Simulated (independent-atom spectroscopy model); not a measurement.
# X-ray reflectivity of Ti / SiC

Calculated: specular X-ray reflectivity by Parratt recursion with Névot-Croce roughness and Henke factors; no beam divergence or background; θ is the grazing angle of incidence, not 2θ. Photon energy 8047.8 eV; layers from the top.

| layer | density (g/cm³) | thickness (nm) | roughness of its top (nm) |
| --- | --- | --- | --- |
| Ti | 3.9 | 2.68 | 0.27 |
| SiC | 3.21 | substrate | 0.44 |

(θ (°), log₁₀ R): (0.100, -0.02), (0.150, -0.03), (0.200, -0.05), (0.250, -0.10), (0.300, -0.97), (0.350, -1.41), (0.400, -1.71), (0.450, -1.95), (0.500, -2.15), (0.550, -2.32), (0.600, -2.47), (0.650, -2.60), (0.700, -2.73), (0.750, -2.85), (0.800, -2.96), (0.850, -3.07), (0.900, -3.17), (0.950, -3.27), (1.000, -3.37), (1.050, -3.47), (1.100, -3.57), (1.150, -3.66), (1.200, -3.76), (1.250, -3.85), (1.300, -3.94), (1.350, -4.03), (1.400, -4.12), (1.450, -4.21), (1.500, -4.30), (1.550, -4.38), (1.600, -4.46), (1.650, -4.53), (1.700, -4.60), (1.750, -4.67), (1.800, -4.73), (1.850, -4.79), (1.900, -4.84), (1.950, -4.89), (2.000, -4.93), (2.050, -4.98), (2.100, -5.02), (2.150, -5.06), (2.200, -5.11), (2.250, -5.15), (2.300, -5.19), (2.350, -5.24), (2.400, -5.28), (2.450, -5.33), (2.500, -5.38), (2.550, -5.43)

The reflectivity stays below one half from 0.3° on. Away from its ends the grid shows no minima deeper than 0.02 in log₁₀ R, and log₁₀ R is -5.4 at 2.55°.
